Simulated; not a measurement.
Input and command of a calculation (plane waves; scalar-relativistic PAW potentials unless the input names others):

```yaml
crystal:
  lattice:
    - [-1.7636197385, 1.7636197385, 2.7870748727]
    - [1.7636197385, -1.7636197385, 2.7870748727]
    - [1.7636197385, 1.7636197385, -2.7870748727]
  atoms:
    - { symbol: GAx, position: [0.0, 0.0, 0.0] }
    - { symbol: B, position: [0.6397841439, 0.6397841439, 0.0] }
    - { symbol: B, position: [0.3602158561, 0.3602158561, 0.0] }
basis:
  ecutwfc: 420
kpoints:
  mp_grid: { grid: [18, 18, 18] }
hamiltonian:
  xc: pbe
scf:
  occupations: { method: gaussian, width: 0.1 }
  max_iter: 100
output:
  forces: true
  eigenvalues: true
  stress: true
```

```bash
dft run input.yaml --threads 1 --pin off --max-ram 2560MiB --backend cpu --events-out ev --progress --plain --runs-dir out
```

What is wrong with this input?

The program refuses it, because of an unknown element (crystal.atoms[0].symbol: "Ga" → "GAx"). With the sound run's settings it is accepted.

Abridged log:
```
Error: YAML parse error: error: line 7 column 17: `GAx` is not an element symbol (H … Og, case-exact)
 --> <input>:7:17
  |
5 |     - [1.7636197385, 1.7636197385, -2.7870748727]
6 |   atoms:
7 |     - { symbol: GAx, position: [0.0, 0.0, 0.0] }
  |                 ^ `GAx` is not an element symbol (H … Og, case-exact)
8 |     - { symbol: B, position: [0.6397841439, 0.6397841439, 0.0] }
9 |     - { symbol: B, position: [0.3602158561, 0.3602158561, 0.0] }
  |
```